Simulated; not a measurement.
A plane-wave DFT run (scalar-relativistic PAW potentials unless the input names others): input and command.

```yaml
crystal:
  lattice:
    - [4.0286442119, 0.0, 0.0]
    - [-2.014322106, 3.4889082303, 0.0]
    - [0.0, 0.0, 7.6912388461]
  atoms:
    - { symbol: Zr, position: [0.3333333333, 0.6666666667, 0.25] }
    - { symbol: Zr, position: [0.6666666667, 0.3333333333, 0.75] }
    - { symbol: Bi, position: [0.0, 0.0, 0.0] }
    - { symbol: Bi, position: [0.0, 0.0, 0.5] }
basis:
  ecutwfc: "400 K"
kpoints:
  mp_grid: { grid: [12, 12, 6] }
hamiltonian:
  xc: pbe
scf:
  occupations: { method: gaussian, width: 0.1 }
  max_iter: 75
output:
  forces: true
  eigenvalues: true
  stress: true
```

```bash
dft run input.yaml --threads 1 --pin off --max-ram 2560MiB --backend cpu --events-out ev --progress --plain --runs-dir out
```

Task: What is wrong with this input?

Result: The program refuses it, because of a cutoff in the wrong unit (basis.ecutwfc: 420 → "400 K"). With the sound run's settings it is accepted.

Abridged log:
```
Error: inconsistent input (basis.ecutwfc, kpoints): the smallest per-k basis holds n_pw = 0 plane waves (k-point 1, counted from 0 among those solved) but the deck needs at least 28 band(s) per channel, and no run solves more bands than the smallest per-k basis has plane waves; raise basis.ecutwfc until the smallest per-k basis, which caps the automatic band count, holds at least 28 plane waves
```